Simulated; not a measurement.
Input file for the program:

Input:
```yaml
crystal:
  lattice:
    - [0.0, 3.5825797196, 3.5825797196]
    - [3.5825797196, 0.0, 3.5825797196]
    - [3.5825797196, 3.5825797196, 0.0]
  atoms:
    - { symbol: Bi, position: [0.0, 0.0, 0.0] }
    - { symbol: Bi, position: [0.25, 0.25, 0.25] }
kpoints:
  mp_grid: { grid: [10, 10, 10] }
  band_path:
    path:
      - [[0.0, 0.0, 0.0], [0.5, 0.0, 0.5], [0.625, 0.25, 0.625]]  # Γ-X-U
      - [[0.375, 0.375, 0.75], [0.0, 0.0, 0.0], [0.5, 0.5, 0.5], [0.5, 0.25, 0.75], [0.5, 0.0, 0.5]]  # K-Γ-L-W-X
    npoints: 18
basis: { xc_grid: 2 }
hamiltonian:
  xc: pbesol
  pseudopotentials: { kind: paw }
scf:
  n_extra_bands: 8
  convergence: { dr2_threshold: 0.0000000001 }
  occupations: { method: gaussian, width: 0.1 }
checkpoint: { write: metal.run }
output:
  forces: true
  stress: true
  eigenvalues: true
  cutoff_correction: 700 eV
  dos:
    e_range: [-15.0, 12.0]
    de: 0.05
    nscf_kmesh: { grid: [15, 15, 15] }
    projected: { site_lists: { cell: [Bi] } }
```

Output (shortened):

```
Pseudopotential: Bi, paw, valence charge 15
Functional definition: PBEsol
Crystal: 2 atoms, lattice volume = 91.964 Å³
Basis set: ecut = 420 eV, 1807 PW (Γ), exchange–correlation on 72×72×72 points (8 copies of the dense FFT grid, shifted against one another)
Bands: 23, of which v1, the nominal top of the filled ones, is band 15 counted from 1 (14 counted from 0)
Symmetry: 48 space group operations
Space group: Fd-3m (ITA 227), of the structure as read, at distance tolerance 4.5e-5 Å
k-points: 47 of 1000
SCF iter   1: F=—  HF=-24483.457558 eV  |F-HF|=—  |Δ(HF+E_count)|=         —  Δρ=1.20e-3  dr2=8.69e-4  ethr=1.77e-3  ⟨swp⟩=7.4  Hψ=5992  notcnv=0  defer=31
preconditioner: auto → LDOS
SCF iter   2: F=—  HF=-24483.457051 eV  |F-HF|=—  |Δ(HF+E_count)|=   5.06e-4  Δρ=2.11e-4  dr2=5.51e-5  ethr=2.90e-6  ⟨swp⟩=2.1  Hψ=2183  notcnv=0  defer=45
SCF iter   3: F=—  HF=-24483.457052 eV  |F-HF|=—  |Δ(HF+E_count)|=   6.67e-7  Δρ=1.20e-4  dr2=8.64e-6  ethr=1.84e-7  ⟨swp⟩=2.0  Hψ=1690  notcnv=0  defer=45
SCF iter   4: F=—  HF=-24483.457058 eV  |F-HF|=—  |Δ(HF+E_count)|=   5.68e-6  Δρ=2.82e-5  dr2=6.50e-7  ethr=2.88e-8  ⟨swp⟩=2.0  Hψ=1635  notcnv=0  defer=45
SCF iter   5: F=—  HF=-24483.457041 eV  |F-HF|=—  |Δ(HF+E_count)|=   1.70e-5  Δρ=7.48e-6  dr2=7.14e-8  ethr=2.17e-9  ⟨swp⟩=2.8  Hψ=1703  notcnv=0  defer=45
SCF iter   6: F=—  HF=-24483.457041 eV  |F-HF|=—  |Δ(HF+E_count)|=   8.92e-9  Δρ=1.41e-6  dr2=3.74e-9  ethr=2.38e-10  ⟨swp⟩=2.0  Hψ=1133  notcnv=0  defer=45
SCF iter   7: F=-24483.457041 eV  HF=-24483.457041 eV  |F-HF|=3.64e-12  |Δ(HF+E_count)|=  2.91e-10  Δρ=1.87e-7  dr2=3.50e-11  ethr=1.00e-12  ⟨swp⟩=9.7  Hψ=6290  notcnv=0
SCF 1 converged in 7 iterations: F = -24483.457041 eV  dr2 = 3.50e-11
NSCF: frozen V_eff on 110 k-points
NSCF: frozen V_eff on 120 k-points
SCF converged after 7 iterations
Free energy (F): -24483.457041 eV
Harris-Foulkes:  -24483.457041 eV  (|F-HF|=3.64e-12)
Internal energy: -24483.450139 eV  (E = F + TS)
E sigma→0 (E₀):  -24483.453590 eV
Entropy (-TS):   -0.006901 eV (-3.451 meV/atom)
Estimated correction to a cutoff of 700 eV: -0.002694 eV
Fermi energy:    6.319619 eV
--- Per-component energies (eV) ---
  E_band       = -316.180140
  E_kinetic    = 605.047197
  E_local      = -3731.469904  (includes V_loc(G=0)·N_el)
  E_nonlocal   = 1122.460001
  E_hartree    = 1274.306930
  E_xc         = -299.583788
  E_vxc        = -286.986756  (∫ρ·V_xc dr)
  E_paw        = -21018.603024  (= ΣΔE_a)
  E_vpaw       = -573.843645  (= ΣTr[D̂ρ^β])
  E_aug_tail   = -0.000928  (compensation charges beyond the density's cutoff)
  E_ewald      = -2435.786129
  E_core_change = 0.179504  (= ΣΔE_core)
  E_smearing   = -0.006901  (= −TS)
  E_closure    =  0.000000  (closes the sum)
  Σ components = -24483.457041   (vs F -24483.457041, Δ=0.00e0)
  [band-id]    e_kinetic+e_local+e_nonlocal+2·e_hartree+e_vxc+e_vpaw+e_augmentation_tail = -316.180174   (vs E_band -316.180140, Δ=-3.44e-5)
--- Forces (eV/Å), atoms counted from 1 ---
  atom   1  Bi     0.00000000     0.00000000     0.00000000
  atom   2  Bi     0.00000000     0.00000000     0.00000000
  max |Σ_I F_I| component: 1.11e-16 eV/Å
--- Stress (GPa, compression-positive) ---
       -0.000019       0.000000       0.000000
        0.000000      -0.000019       0.000000
        0.000000       0.000000      -0.000019
  P = ⅓ Tr σ =  0.0000 GPa ( 0.000 kbar)
--- Band table (eV; the first three rows and the last of 47) ---
  k-point 0: bands = ["-16.3916", "-16.3916", "-16.3916", "-16.3443", "-16.3443", "-16.1569", "-16.1569", "-16.1463", "-16.1463", "-16.1463", "-6.2570", "-1.2958", "5.0557", "5.0557", "5.0557", "7.2689", "7.2689", "7.2689", "9.5862", "13.3922", "13.3922", "13.7161", "13.7161"]
  k-point 1: bands = ["-16.3956", "-16.3956", "-16.3899", "-16.3387", "-16.3387", "-16.1665", "-16.1665", "-16.1486", "-16.1378", "-16.1378", "-6.1937", "-1.4577", "4.9333", "4.9405", "4.9405", "7.3674", "7.4283", "7.4283", "10.0279", "12.8514", "12.8514", "13.3984", "14.5217"]
  k-point 2: bands = ["-16.4032", "-16.4032", "-16.3850", "-16.3272", "-16.3272", "-16.1792", "-16.1792", "-16.1548", "-16.1279", "-16.1279", "-6.0111", "-1.8823", "4.6123", "4.6946", "4.6946", "7.7744", "7.7744", "7.8455", "10.9106", "12.5106", "12.5106", "13.0936", "15.6796"]
  k-point 46: bands = ["-16.4335", "-16.4335", "-16.2995", "-16.2995", "-16.2526", "-16.2526", "-16.2259", "-16.2259", "-16.0942", "-16.0942", "-4.2964", "-4.2964", "3.1003", "3.1003", "6.9020", "6.9020", "9.4583", "9.4583", "12.6801", "12.6801", "14.5737", "14.5737", "16.9344"]
```

Cost: very roughly 23 core-seconds on shared cores.

The start of the workflow was typed in or built on a structure type; neither database checked (COD, Materials Project) lists it. It is not the phase usual at ambient conditions (space group No. 166). Symmetry was held in the PBEsol relaxation. At this level the phase is mechanically unstable. Spin–orbit coupling is left out wherever it is not named.

Potentials: the later of the program's two PAW sets.

The program is a plane-wave DFT code.
